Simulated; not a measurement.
Relaxed TiPbO₃ (cubic perovskite):

```
CELL_PARAMETERS angstrom
      3.93504     0.00000     0.00000
      0.00000     3.93504     0.00000
      0.00000     0.00000     3.93504
ATOMIC_POSITIONS crystal
  Pb 0.00000 0.00000 0.00000
  Ti 0.50000 0.50000 0.50000
  O  0.00000 0.50000 0.50000
  O  0.50000 0.50000 0.00000
  O  0.50000 0.00000 0.50000
```

Level of theory: r2SCAN (plane waves to 500 eV, PAW, scalar-relativistic). k mesh 7×7×7 (Γ-centred), Fermi-Dirac smearing 0.05 eV. Spin-orbit coupling is left out, though Pb is heavy. This is a high-temperature form of TiPbO3. TiPbO3 is run without spin polarisation. TiPbO3 was relaxed with its symmetry unable to fall.

One atom of the cell was then moved (with its periodic images), all else fixed, and the forces (eV/Å) came out as:

```tsv
atom	Fx	Fy	Fz
Pb1	0.152	0.000	0.000
Ti2	0.001	0.000	0.000
O3	-0.589	0.000	0.000
O4	0.007	0.000	0.000
O5	0.429	0.000	0.000
```

**Question.** Which atom was moved, and by which vector (Å)?

**Answer.** O5, by (-0.12, 0.00, 0.00), 0.12 Å in all.

(A displaced cell: forces are minus the slopes of the energy, force constants its curvatures, and phonons follow from these.)
